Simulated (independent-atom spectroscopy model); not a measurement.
# Neutron scattering length density of TiPt₃

Material: TiPt₃, density 17.766 g/cm³ (from a cell in the Crystallography Open Database). Calculated from tabulated bound coherent scattering lengths (real part) and cross sections, with absorption scaled as 1/v; nuclear scattering only.

Input settings:

```yaml
task: "neutron"
elements: ["Ti", "Pt"]
counts: [1, 3]
density: 17.766   # g/cm^3
wavelength: 6.0   # A
hydrogen: "none present"
```

Wavelength 6 Å.

```
Scattering length density                                : 4.30 × 10⁻⁶ Å⁻²
Critical q                                               : 0.0147 Å⁻¹
Absorption coefficient                                   : 2.09 cm⁻¹
Incoherent coefficient                                   : 0.0551 cm⁻¹
N × coherent cross section (no crystal structure)        : 0.612 cm⁻¹
1/e length, absorption and incoherent                    : 4.67 mm
X-ray scattering length density at Cu Kα (rₑNΣf₁, Henke) : 116 × 10⁻⁶ Å⁻²
```
